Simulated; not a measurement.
CoO:
```xyz
4
Lattice="3.1607 0.0000 0.0000 0.0000 3.1607 0.0000 0.0000 0.0000 4.2265" Properties=species:S:1:pos:R:3 pbc="T T T"
Co     0.0000     0.0000     0.0000
O      1.5804     0.0000     1.0566
Co     1.5804     1.5804     2.1133
O      0.0000     1.5804     3.1699
```
Starting moments (μB, in the order of the atoms Co O Co O): 2.0 0.0 -2.0 0.0.

Relaxed with PBEsol. Special points in fractions of this cell's reciprocal vectors: Γ (0.000, 0.000, 0.000); X (0.000, 0.500, 0.000); M (0.500, 0.500, 0.000); Z (0.000, 0.000, 0.500); R (0.000, 0.500, 0.500); A (0.500, 0.500, 0.500).

### Question
List the band energies nearest the Fermi level at these points for DFT-PBEsol with PAW potentials.

### Answer
In eV from the Fermi level; about four levels below and three above (degenerate sets whole), none deeper than 8.9 eV; points with the same levels are listed once.

```csv
k,below,above
Γ ↑,-1.04 -1.04 -0.81 -0.45,0.10 1.52 1.72 1.72
X ↑,-2.08 -1.92 -1.32 -0.63,0.30 0.32 0.43
M ↑,-0.57 -0.44 -0.32 -0.32,0.47 5.63 5.63
Z ↑,-2.09 -0.86 -0.55 -0.55,0.21 1.30 1.44 1.44
R ↑,-1.32 -1.23 -0.71 -0.19,0.44 1.06 1.25
A ↑,-1.84 -0.54 -0.28 -0.28,0.24 0.61 7.40 7.40
```

Space group I-4m2. The start of the workflow was typed in or built on a structure type; neither database checked (COD, Materials Project) lists it. It is not the phase usual at ambient conditions (space group No. 225). The PBEsol relaxation kept the symmetry of its start, as lowered by the spin order; its stability against distortions is not shown here. Spin order of the final state: antiferromagnetic, chosen from 5 collinear starts compared on coarse meshes (ties went to the first, and starts can fall back to one state), not a proven ground state. No Hubbard U is applied. The compound may be a true metal, but semilocal functionals without U, or a wrong spin order, can also close a gap. Point labels and valley counts follow the cell and symmetry of the run, lower than the named group.

Potentials: the earlier of the program's two PAW sets. The files were generated under PBE; for other functionals the program regenerates the frozen cores, and for LDA and PBEsol the local potential too.
